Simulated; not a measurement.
MgSnN2 in space group Pna2_1 (No. 33; Mg on 4a, Sn on 4a, N on 4a, N on 4a) under volume change, PBEsol in a plane-wave PAW code, shape and atoms relaxed at each volume.

| V (Å³/atom) | E − E(relaxed) (meV/atom) | P (GPa) | gap on the k-mesh (eV) |
|---|---|---|---|
| 12.679 | 52.7 | 14.60 | 1.45 |
| 13.097 | 22.1 | 8.95 | 1.34 |
| 13.515 | 5.3 | 4.13 | 1.23 |
| 13.933 | 0.0 | 0.00 | 1.12 |
| 14.351 | 4.7 | -3.52 | 1.01 |
| 14.769 | 17.9 | -6.53 | 0.91 |
| 15.187 | 38.4 | -9.09 | 0.81 |

**Question.** What does a third-order Birch–Murnaghan fit give for V₀, B₀ and B′?

**Answer.** V₀ = 13.93 Å³/atom, B₀ = 127 GPa, B′ = 4.2.

**Question.** How does the gap respond to pressure near equilibrium?

**Answer.** dE_g/d ln V ≈ -3.6 eV, so dE_g/dP = −(dE_g/d ln V)/B₀ ≈ 28 meV/GPa (for the gap sampled on this mesh).

Symmetry was held in the PBEsol relaxation. Spin–orbit coupling is left out wherever it is not named.

Potentials: the later of the program's two PAW sets.
